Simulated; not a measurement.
# Sr2NbBiO6, one structure, two calculations

Cell: a Materials Project structure (computed, not necessarily an observed phase), atoms as given.

Space group Pn-3:1 (No. 201); a = 8.5173 Å.

| site | Wyckoff | site symmetry | x | y | z |
| --- | --- | --- | --- | --- | --- |
| Sr1 | 2a | 23. | 0.5000 | 0.5000 | 0.5000 |
| Sr3 | 6d | 222.. | 0.0000 | 0.0000 | 0.5000 |
| Nb | 4b | .-3. | 0.2500 | 0.2500 | 0.2500 |
| Bi | 4c | .-3. | 0.7500 | 0.7500 | 0.7500 |
| O | 24h | 1 | 0.2130 | 0.2969 | 0.4805 |

One atom of each set is listed.

First run. The numbers come from a DFT calculation (PBE, plane waves and PAW, scalar-relativistic, 420 eV cutoff, Γ-centred 3×3×3 k-points, Fermi–Dirac smearing 0.02 eV).

```json
{"site": "Sr3", "V_zz (10²¹ V/m²)": "14.02", "η": "0.06"}
{"site": "Nb", "V_zz (10²¹ V/m²)": "-0.70", "η": "0.00"}
{"site": "Bi", "V_zz (10²¹ V/m²)": "-1.31", "η": "0.00"}
{"site": "O", "V_zz (10²¹ V/m²)": "2.63", "η": "0.68"}
```

Second run. The same atoms and settings, except that the functional is r2SCAN and the cutoff is 500 eV.

(1) What does the second run give?

## Answers

(1) 

```
site   V_zz     η  change of V_zz
 Sr3  14.61  0.05           +0.59
  Nb  -0.69  0.00           +0.01
  Bi  -1.25  0.00           +0.06
   O   2.68  0.71           +0.05
```

The largest change of V_zz is on Sr3, from 14.02 to 14.61. In per cent, |V_zz| changes by +4 on Sr, -1 on Nb, -5 on Bi, +2 on O (all sites that start above 0.5). Sites without a gradient aren't listed.

Spin–orbit coupling is left out, which by the program's warning shifts gradients at and beside heavy atoms such as Bi by some per cent, and by up to a factor of two.
For the first run: The largest force is 0.4 eV/Å, so the atoms aren't at the calculated equilibrium and relaxing them would move these values.
For the second run: At this cell the r2SCAN pressure is -5 GPa, so with r2SCAN the cell would shrink if it were relaxed. The entry's cell may itself be off. The largest force is 0.5 eV/Å, so the atoms aren't at the calculated equilibrium and relaxing them would move these values.

Timing: of two timed runs behind this (inputs of 40 atoms), the shorter needed 48 s of wall time and the longer 1.9 min, on one thread of Intel Xeon Platinum 8488C (Sapphire Rapids). Launch command: `dft run input.yaml --threads 1 --pin off --max-ram 2560MiB --backend cpu --events-out ev --progress --plain --runs-dir out`. The hosts were shared, and the program was a development build.
